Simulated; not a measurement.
Ge₃N₄:
```
Ge3N4
1.0
    8.04336     0.00000     0.00000
   -4.02168     6.96575     0.00000
    0.00000     0.00000     3.08024
Ge N
6 8
Direct
  0.82872   0.23500   0.75000
  0.17128   0.76500   0.25000
  0.59371   0.82872   0.25000
  0.40629   0.17128   0.75000
  0.76500   0.59371   0.75000
  0.23500   0.40629   0.25000
  0.66667   0.33333   0.75000
  0.33333   0.66667   0.25000
  0.66940   0.97225   0.75000
  0.33060   0.02775   0.25000
  0.69716   0.66940   0.25000
  0.30284   0.33060   0.75000
  0.02775   0.69716   0.75000
  0.97225   0.30284   0.25000
```

Relaxed with r²SCAN. Special points in fractions of this cell's reciprocal vectors: Γ (0.000, 0.000, 0.000); M (0.500, 0.000, 0.000); K (0.333, 0.333, 0.000); A (0.000, 0.000, 0.500); L (0.500, 0.000, 0.500); H (0.333, 0.333, 0.500).

**Question.** List the band energies nearest the valence-band maximum at these points for DFT-r²SCAN with PAW potentials.

**Answer.** In eV from the valence-band maximum; about four levels below and three above (degenerate sets whole), none deeper than 8.9 eV; points with the same levels are listed once.

```json
[
 {"k": "Γ", "below": "-0.87 -0.87 -0.47 -0.22 0.00", "above": "2.67 4.06 4.06"},
 {"k": "M", "below": "-1.10 -0.52 -0.11 -0.05", "above": "3.79 4.04 4.44"},
 {"k": "K", "below": "-0.84 -0.84 -0.08 -0.08", "above": "4.12 4.36 4.36"},
 {"k": "A", "below": "-1.26 -1.26 -1.26 -1.26 -1.24 -1.24", "above": "4.91 4.91 4.91 4.91"},
 {"k": "L", "below": "-1.18 -1.18 -0.91 -0.91", "above": "4.47 4.47 5.64 5.64"},
 {"k": "H", "below": "-1.07 -1.07 -0.99 -0.99", "above": "4.60 4.60 5.64 5.64"}
]
```

Space group P6_3/m. The cell was relaxed with r²SCAN under the symmetry of its start; phonons on a q-mesh show no instability. Scalar-relativistic: spin–orbit coupling is off unless named, which matters more the heavier the elements.

Potentials: the later of the program's two PAW sets.
